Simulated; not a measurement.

Input and command of a plane-wave DFT calculation:

```yaml
crystal:
  lattice:
    - [3.9431899491, 0.0, 0.0]
    - [0.0, 3.9431899491, 0.0]
    - [0.0, 0.0, 3.9431899491]
  atoms:
    - { symbol: Ga, position: [0.0, 0.0, 0.0] }
    - { symbol: Pt, position: [0.0, 0.5, 0.5] }
    - { symbol: Pt, position: [0.5, 0.0, 0.5] }
    - { symbol: Pt, position: [0.5, 0.5, 0.0] }
basis:
  ecutwfc: 420
kpoints:
  mp_grid: { grid: [12, 12, 12] }
hamiltonian:
  xc: pbe
scf:
  occupations: { method: gaussian, width: 0.1 }
output:
  forces: true
  stress: true
  eigenvalues: true
relax:
  adjacent_minimum: "off"
  f_tol: 0.01
  max_steps: 80
  cell: { stress_tol: 0.05 }
```

```bash
dft run input.yaml --threads 1 --pin off --max-ram 2560MiB --backend cpu --events-out ev --progress --plain --runs-dir out
```

Processor: Intel(R) Xeon(R) Processor @ 2.50GHz (Skylake/Cascade Lake), 1 thread, on a host shared with other jobs.

Task: Estimate time, memory and problem size.

Result: About 92 s, peak memory 0.47 GiB. It solves 41 bands at 84 k points (after reduction by symmetry) with about 1213 plane waves (on the last cell), in 28 SCF iterations over 4 ionic steps.
